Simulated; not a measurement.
**How far is this Hf2F from the hull?**

Level of theory: DFT PBE, scalar-relativistic, plane waves, PAW. All cells share a 420 eV cutoff and Γ-centred k meshes spaced at most about 0.3 Å⁻¹ (about 0.25 or finer for metals, 2π included). No spin polarisation.

Formation energies are uncorrected and refer to the elements' standard structures at the same level (F₂ as a molecule).

Temperature and zero-point effects are left out. Spin–orbit coupling, which can matter for Hf, is left out. In Hf2F P6/mmm an odd number of electrons in the primitive cell allows no gap without spin; a larger cell or a magnetic state could open one. A magnetic state wasn't ruled out in cells without spin, among them Hf2F P6/mmm.

The competitors are the elements and 1 reference phase of this chemical system (from databases or known types: HfF4), relaxed at the same level; other known phases may be missing.

The candidate was reached from: random cell.

Space group P6/mmm (No. 191). a = 9.598 Å, b = 9.598 Å, c = 2.827 Å, α = 90.00°, β = 90.00°, γ = 120.00°
```json
{"atom": "Hf", "site": "6k", "symmetry": "m2m", "x": "0.3024", "y": "0.0000", "z": "0.5000"}
{"atom": "F", "site": "3f", "symmetry": "mmm", "x": "0.5000", "y": "0.0000", "z": "0.0000"}
```

Question: Into what would it decompose?

Answer: Its formation energy is -0.279 eV/atom. The lowest competing mixture at this composition is this:

```
phase    space group             source  share of atoms  ΔE_f (eV/atom)
   Hf              -            element          0.5833         -0.0012
 HfF4  C2/c (No. 15)  Materials Project          0.4167          -3.710
```

The lowest database cell of Hf (-0.0012) lies slightly below the reference, hence the non-zero entry.

The mixture lies at -1.547 eV/atom, and the candidate lies 1.27 eV/atom above it. The candidate matches no cell in the subsets of the Crystallography Open Database and the Materials Project at hand. The margin is far too high for a likely synthesis.
